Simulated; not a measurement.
Cr:
```
CELL_PARAMETERS angstrom
      2.86561     0.00000     0.00000
      0.00000     2.86561     0.00000
      0.00000     0.00000     2.86561
ATOMIC_POSITIONS crystal
  Cr 0.00000 0.00000 0.00000
  Cr 0.50000 0.50000 0.50000
```
The run started spin-polarised and ended antiferromagnetic.

Relaxed with PBE. Special points in fractions of this cell's reciprocal vectors: Γ (0.000, 0.000, 0.000); X (0.000, 0.500, 0.000); M (0.500, 0.500, 0.000); R (0.500, 0.500, 0.500).

Task: List the band energies nearest the Fermi level at these points for the unnamed program at the PBE level (PAW).

Result: In eV from the Fermi level; about four levels below and three above (degenerate sets whole), none deeper than 8.9 eV; points with the same levels are listed once.

```json
[
 {"k": "Γ ↑", "below": "-4.16 -4.16 -0.86 -0.86 -0.86", "above": "1.27 1.27 2.63 2.63 2.63"},
 {"k": "X ↑", "below": "-2.01 -1.30 -0.77 -0.77", "above": "0.21 0.21 0.25"},
 {"k": "M ↑", "below": "-4.37 -4.24 -2.35 -2.35", "above": "1.08 1.08 1.14"},
 {"k": "R ↑", "below": "-2.54 -2.54 -2.54 -1.87 -1.87 -1.87", "above": "1.22 1.22 2.08 2.08"}
]
```

Space group Im-3m (bcc (W type)). Symmetry was held in the PBE relaxation, as lowered by the spin order. Magnetic state: antiferromagnetic, chosen from 4 collinear starts compared on coarse meshes (ties went to the first, and starts can fall back to one state), not a proven ground state. Textbook magnetic order: a spin-density-wave antiferromagnet. Point labels and valley counts follow the cell and symmetry of the run, lower than the named group.

Potentials: the earlier of the program's two PAW sets.
